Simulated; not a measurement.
Calculated electric field gradients for Cs₂Li₃B₅O₁₀

The cell is a COD entry, ions relaxed with PBE at fixed cell.

```cif
data_Cs2Li3B5O10
_symmetry_space_group_name_H-M 'C222_1'
_symmetry_Int_Tables_number 20
_cell_length_a 7.2256
_cell_length_b 11.6583
_cell_length_c 12.7817
_cell_angle_alpha 90.000
_cell_angle_beta 90.000
_cell_angle_gamma 90.000
loop_
_atom_site_label
_atom_site_type_symbol
_atom_site_symmetry_multiplicity
_atom_site_Wyckoff_symbol
_atom_site_fract_x
_atom_site_fract_y
_atom_site_fract_z
Cs1 Cs 4 a 0.7066 0.0000 0.5000
Cs3 Cs 4 b 0.5000 0.7263 0.2500
Li5 Li 8 c 0.6288 0.1917 0.0444
Li9 Li 4 b 0.5000 0.1746 0.2500
B11 B 4 b 0.5000 0.4031 0.2500
B13 B 8 c 0.7208 0.9921 0.1646
B17 B 8 c 0.6283 0.3261 0.4212
O21 O 8 c 0.6173 0.2555 0.5031
O25 O 8 c 0.2792 0.0976 0.5885
O29 O 8 c 0.1646 0.9766 0.2490
O33 O 8 c 0.4949 0.3252 0.3423
O37 O 8 c 0.6153 0.0841 0.1522
```

One atom of each set is listed; the run and its k-mesh use a cell of 40 atoms with edges of 6.86, 6.86, 12.78 Å.

The numbers come from a DFT calculation (r2SCAN, plane waves and PAW, scalar-relativistic, 500 eV cutoff, Γ-centred 4×4×2 k-points, Fermi–Dirac smearing 0.02 eV).

Conventions: |V_zz| ≥ |V_yy| ≥ |V_xx|, η = (V_xx − V_yy)/V_zz, C_Q = eQV_zz/h.

Cs-133: I = 7/2, Q = -3.430 mb; ⁶Li: I = 1, Q = -0.8080 mb; ¹⁰B: I = 3, Q = 84.59 mb; ¹⁷O: I = 5/2, Q = -25.58 mb. Q values from Pyykkö, Mol. Phys. 116, 1328 (2018).

```tsv
site	atoms	first shell	V_xx, V_yy, V_zz (10²¹ V/m²)	η	C_Q (MHz)
Cs1	2	10 O at 3.05–3.54 Å; also 2 Li at 3.34 Å	-0.51, -5.69, 6.19	0.84	-0.514
Cs3	2	8 O at 3.14–3.47 Å; also 4 O at 3.79–3.94 Å	-3.02, -5.63, 8.65	0.30	-0.717
Li5	4	5 O at 1.87–2.31 Å	-0.085, -0.13, 0.22	0.22	-0.004
Li9	2	4 O at 1.84–2.12 Å; also 2 O at 3.35 Å	-0.14, -0.29, 0.42	0.36	-0.008
B11	2	4 O at 1.47–1.49 Å	0.100, 0.28, -0.38	0.47	-0.773
B13	4	3 O at 1.33–1.43 Å	-0.44, -2.08, 2.52	0.65	5.14
B17	4	3 O at 1.33–1.41 Å	-0.45, -1.99, 2.44	0.63	5.00
O21	4	1 B at 1.33 Å, 2 Li at 2.01–2.02 Å; also 2 Cs at 3.05–3.27 Å	2.10, 3.85, -5.95	0.29	3.68
O25	4	2 B at 1.41–1.43 Å, 1 Li at 2.13 Å; also 1 Cs at 3.32 Å	-1.58, -6.37, 7.95	0.60	-4.92
O29	4	2 B at 1.39–1.47 Å, angle 124°; also 2 Cs at 3.14–3.33 Å, 1 Li at 3.35 Å	-2.11, -6.23, 8.34	0.49	-5.16
O33	4	2 B at 1.39–1.49 Å, 2 Li at 2.12–2.31 Å	-3.44, -4.36, 7.81	0.12	-4.83
O37	4	1 B at 1.33 Å, 2 Li at 1.84–1.87 Å; also 1 Cs at 3.19 Å	1.64, 4.70, -6.34	0.48	3.92
```

At B13 and B17 V_zz stands upright on the plane through its three neighbours (within 2°) in each case. At O29 V_zz runs parallel to the line that joins its two neighbours (within 2°).

The largest force is 0.4 eV/Å, so the atoms aren't at the calculated equilibrium and relaxing them would move these values. Without spin–orbit coupling (the program notes it for Cs) the gradients can shift by some per cent, and by up to a factor of two, as the program warns. With these PAW files V_zz is typically within 2 to 3 % of all-electron values, but misses above 10 % occur on Li.

The run took 6.5 min of wall time (6.5 min of CPU time) and 2.2 GiB at its peak, on 1 thread of Arm Neoverse V1 (aarch64; 8 cores open to the job, memory cap 3.0 GiB, no GPU), a shared host with a load of 0.3 a core.
